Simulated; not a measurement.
HfMnF6:
```xyz
8
Lattice="0.0000 4.1043 4.1043 4.1043 0.0000 4.1043 4.1043 4.1043 0.0000" Properties=species:S:1:pos:R:3 pbc="T T T"
Hf     4.1043     4.1043     4.1043
Mn     0.0000     0.0000     0.0000
F      2.1030     4.1043     4.1043
F      6.1055     4.1043     4.1043
F      4.1043     2.1030     4.1043
F      4.1043     6.1055     4.1043
F      4.1043     4.1043     2.1030
F      4.1043     4.1043     6.1055
```
The run started spin-polarised and ended ferromagnetic.

Relaxed with r²SCAN.

Question: Which orbitals make up the states near the band edges in r²SCAN (plane waves, PAW)?

Answer: Top 1 eV of the valence band: Mn 3d 80 %, F 2p 15 %. Bottom 1 eV of the conduction band: Hf 5d 51 %, Mn 3d 32 %, F 2p 10 %. Projections are on Löwdin-orthogonalised atomic valence shells; empty p or d shells of many metals are not among them.

Question: Tabulate the density of states.

Answer: States/eV per cell of 8 atoms, in 0.25 eV bins, energy from the valence-band maximum.

```tsv
E (eV)	total	F 2p	Mn 3d	Hf 5d
-7.87	0.00	0.00	0.00	0.00
-7.62	0.76	0.61	0.01	0.06
-7.37	3.91	3.19	0.07	0.28
-7.12	6.75	5.44	0.40	0.55
-6.87	9.68	8.23	0.27	0.80
-6.62	2.90	2.59	0.07	0.04
-6.37	0.02	0.02	0.00	0.00
-6.12	5.20	4.31	0.28	0.46
-5.87	13.44	11.38	0.60	1.22
-5.62	18.06	16.00	0.36	1.34
-5.37	11.07	10.13	0.25	0.42
-5.12	5.75	5.29	0.31	0.05
-4.87	11.47	10.87	0.36	0.10
-4.62	16.71	16.22	0.22	0.09
-4.37	21.05	20.72	0.12	0.04
-4.12	13.54	13.46	0.03	0.01
-3.87	3.70	3.69	0.00	0.00
-3.62	0.00	0.00	0.00	0.00
-3.37	0.00	0.00	0.00	0.00
-3.12	0.00	0.00	0.00	0.00
-2.87	0.00	0.00	0.00	0.00
-2.62	0.00	0.00	0.00	0.00
-2.37	0.00	0.00	0.00	0.00
-2.12	0.00	0.00	0.00	0.00
-1.87	0.00	0.00	0.00	0.00
-1.62	0.00	0.00	0.00	0.00
-1.37	3.42	0.21	3.15	0.05
-1.12	8.58	0.84	7.69	0.02
-0.87	0.00	0.00	0.00	0.00
-0.62	0.00	0.00	0.00	0.00
-0.37	2.77	0.33	2.28	0.05
-0.12	5.23	0.89	4.14	0.04
0.13	0.00	0.00	0.00	0.00
0.38	0.00	0.00	0.00	0.00
0.63	0.00	0.00	0.00	0.00
0.88	0.00	0.00	0.00	0.00
1.13	0.00	0.00	0.00	0.00
1.38	0.00	0.00	0.00	0.00
1.63	0.00	0.00	0.00	0.00
1.88	0.00	0.00	0.00	0.00
2.13	0.00	0.00	0.00	0.00
2.38	0.00	0.00	0.00	0.00
2.63	0.00	0.00	0.00	0.00
2.88	0.00	0.00	0.00	0.00
3.13	0.00	0.00	0.00	0.00
3.38	0.00	0.00	0.00	0.00
3.63	0.00	0.00	0.00	0.00
3.88	0.14	0.00	0.08	0.05
4.13	3.01	0.09	1.84	0.90
4.38	4.48	0.17	3.08	0.95
4.63	5.40	0.23	4.07	0.67
4.88	18.16	2.59	0.70	13.43
5.13	5.01	0.62	1.36	2.33
5.38	6.21	0.35	3.95	0.91
5.63	4.37	0.22	3.19	0.13
5.88	1.49	0.07	0.25	0.13
6.13	1.72	0.07	0.09	0.22
6.38	0.69	0.03	0.04	0.04
6.63	0.83	0.03	0.02	0.09
6.88	1.25	0.04	0.01	0.14
7.13	2.23	0.07	0.01	0.28
7.38	1.67	0.05	0.01	0.28
7.63	2.20	0.06	0.01	0.36
7.88	2.39	0.07	0.01	0.49
8.13	2.31	0.08	0.01	0.57
8.38	2.76	0.12	0.01	0.74
8.63	3.80	0.28	0.02	1.69
```

Space group Fm-3m. The first step of the workflow began from a Materials Project structure, measured or hypothetical; the Crystallography Open Database copy checked does not list it. Its standing as an ambient phase is unchecked. Symmetry was held in the r²SCAN relaxation; its stability against distortions is not shown here. The final state is ferromagnetic, chosen from 3 collinear starts compared on coarse meshes (ties went to the first, and starts can fall back to one state), not a proven ground state: the two antiferromagnetic orders came out marginally lower, close enough to count as ties. Other orbital occupations within this spin state were not tried. No Hubbard U is applied. Scalar-relativistic: spin–orbit coupling is off unless named, which matters more the heavier the elements.

Potentials: the later of the program's two PAW sets.
